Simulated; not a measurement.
Here is the system:

NaGa₄:
```yaml
crystal:
  lattice:
    - [-2.13732, 2.13732, 5.66880]
    - [2.13732, -2.13732, 5.66880]
    - [2.13732, 2.13732, -5.66880]
  atoms:
    - { symbol: Na, position: [0.00000, 0.00000, 0.00000] }
    - { symbol: Ga, position: [0.75000, 0.25000, 0.50000] }
    - { symbol: Ga, position: [0.25000, 0.75000, 0.50000] }
    - { symbol: Ga, position: [0.38936, 0.38936, 0.00000] }
    - { symbol: Ga, position: [0.61064, 0.61064, 0.00000] }
```

This is the PBE-relaxed structure.

Task: All from the unnamed program at the PBE level (PAW), unless another level is named. Give the formation energy from the elements (no fitted shifts).

Result: -14 kJ/mol of atoms.

Task: Give the density of states at the Fermi level.

Result: 0.20 states/eV per atom (mean over ±0.08 eV).

Task: Predict the gap with spin–orbit coupling.

Result: none (metallic).

Space group I4/mmm. The first step of the workflow began from a Materials Project structure, measured or hypothetical; the Crystallography Open Database files this formula in space group No. 139, but the cells were not matched. Whether it is the stable phase at ambient conditions was not checked. Symmetry was held in the PBE relaxation; of distortions, only those at the zone centre were tested. The references are the lowest solids computed at this level, not always the standard phases. Scalar-relativistic: spin–orbit coupling is off unless named, which matters more the heavier the elements.

Potentials: the later of the program's two PAW sets.
